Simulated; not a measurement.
An input:

Input:
```yaml
crystal:
  lattice:
    - [3.2562552741, 0.0, 0.0]
    - [-1.628127637, 2.8199997886, 0.0]
    - [0.0, 0.0, 15.4864311463]
  atoms:
    - { symbol: Mg, position: [0.6666666667, 0.3333333333, 0.6480286464] }
    - { symbol: Mg, position: [0.6666666667, 0.3333333333, 0.9792386688] }
    - { symbol: Mg, position: [0.3333333333, 0.6666666667, 0.8136355315] }
    - { symbol: Mg, position: [0.3333333333, 0.6666666667, 0.481839584] }
    - { symbol: Mg, position: [0.3333333333, 0.6666666667, 0.1474420613] }
    - { symbol: Mg, position: [0.0, 0.0, 0.3136379767] }
    - { symbol: O, position: [0.6666666667, 0.3333333333, 0.8517500768] }
    - { symbol: O, position: [0.6666666667, 0.3333333333, 0.5205134422] }
    - { symbol: O, position: [0.3333333333, 0.6666666667, 0.0186228067] }
    - { symbol: O, position: [0.3333333333, 0.6666666667, 0.6861539449] }
    - { symbol: O, position: [0.3333333333, 0.6666666667, 0.3530296115] }
    - { symbol: O, position: [0.0, 0.0, 0.1861076492] }
kpoints:
  mp_grid: { grid: [10, 10, 2] }
hamiltonian:
  xc: r2scan
  pseudopotentials: { kind: paw }
scf:
  occupations: { method: gaussian, width: 0.01 }
relax:
  f_tol: 0.002
  max_steps: 60
  cell: { stress_tol: 0.03 }
output: { eigenvalues: true }
```

Problem. How many symmetry operations and irreducible k-points will the run report?

Solution. 6 operations, 28 of 200 k-points.

Problem. With a cutoff of 500 eV, how many plane waves at Γ?

Solution. 3555.

It took about 100 core-seconds (a rough figure) on shared server cores.

Space group P3m1. The first step of the workflow began from a Materials Project structure, measured or hypothetical; the Crystallography Open Database copy checked does not list it. It is not the phase usual at ambient conditions (space group No. 225). Symmetry was held in the r²SCAN relaxation; whether a distortion lowers the energy is not shown.

Potentials: the later of the program's two PAW sets.

The program is a plane-wave DFT code.
